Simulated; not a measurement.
Surface loss at microwave frequencies, Drude damping in the near infrared and electronic heat conduction all follow from the resistivity and the plasma energy of a metal.

The yardstick is fcc Al. Frequency 30 GHz, photon energy 1.0 eV, T = 300 K, Lorenz number 2.44×10⁻⁸ WΩ/K². All rows are cubic metals, run without spin polarisation.

Computed with a plane-wave PAW program. resistivity, plasma energy, N(E_F): PBEsol, Boltzmann equation with harmonic phonons, 300 K, mean over directions.

Whether these are the forms stable at ambient conditions was not checked: LaSe (rock salt); LaSb (rock salt). No claim is made that these are known or stable phases: CuAl2 (Fm-3m, cF12). Spin–orbit coupling is left out unless named.

Working rules: R_s = √(πfμ₀ρ) = 6.283 mΩ × √(f ρ); ħγ = ħε₀ω_p²ρ = 0.1345 meV × (ħω_p)² ρ; quality = ω/γ; κ_e = L₀T/ρ = 732/ρ.

| crystal | ρ (μΩ·cm) | ħω_p (eV) | N(E_F) (states/eV/atom) | surface resistance (mΩ) | damping ħγ (meV) | Drude quality | electronic κ (W/(m·K)) |
|---|---|---|---|---|---|---|---|
| TaC (rock salt) | 15 | 8.3 | 0.31 | 130 | 139 | 7.2 | 49 |
| fcc Rh | 4.3 | 10.1 | 1.23 | 71 | 59.0 | 11 | 170 |
| fcc Al, reference | 2.3 | 12.4 | 0.40 | 52 | 47.6 | 21 | 320 |
| CuAl2 (Fm-3m, cF12) | 4.1 | 7.9 | 0.28 | 70 | 34.4 | 29 | 180 |
| fcc Ag | 1.6 | 9.2 | 0.26 | 44 | 18.2 | 55 | 460 |
| TiC (rock salt) | 12 | 3.6 | 0.14 | 120 | 20.9 | 48 | 61 |
| LaSe (rock salt) | 18 | 5.4 | 0.63 | 150 | 70.6 | 14 | 41 |
| LaSb (rock salt) | 41 | 1.6 | 0.13 | 220 | 14.1 | 71 | 18 |

**Question.** One entry in the column «Drude quality» was worked out wrongly. Which, and what should it be?

**Answer.** The row of fcc Rh shows 11. From its own inputs, Drude quality: 1000/59.0 = 17. The other rows agree with the rules.

With the correction: By Drude quality (highest first): LaSb (rock salt) (71 ± 13) ≈ fcc Ag (55 ± 10) ≈ TiC (48 ± 9.0), CuAl2 (Fm-3m, cF12) (29 ± 5.4), fcc Al (21 ± 3.9) ≈ fcc Rh (17 ± 3.2) ≈ LaSe (rock salt) (14 ± 2.6), TaC (7.2 ± 1.4). The ± follows from allowances picked for this note (resistivity 12 %, plasma energy 4 %, 12 % for the model), carried to first order and added in quadrature; ≈ joins neighbours closer than their two ± added in quadrature. At the edge of that rule, so that a last digit could turn the call: fcc Ag and LaSb (rock salt). On this figure 4 of 7 candidates do clearly better than the reference.

Only phonon scattering is included, so films lose more. Interband absorption, often the larger optical loss, is outside the Drude quality. Resistivities move by up to 12 % from half the mesh. The rows are a sample of cubic metals; oxides, V to Ni (no spin in these runs) and Tl, Pb, Bi were not drawn. Limits of the draw: cubic metals without O, V to Ni, Tl, Pb or Bi. As a rule kept out of such tables: 4f compounds, open-shell compounds run without a Hubbard term, cells found unstable in the tests at hand, cells close to a higher symmetry, and runs set to a pressure or over 12 % in volume from the crystal's fullest run.
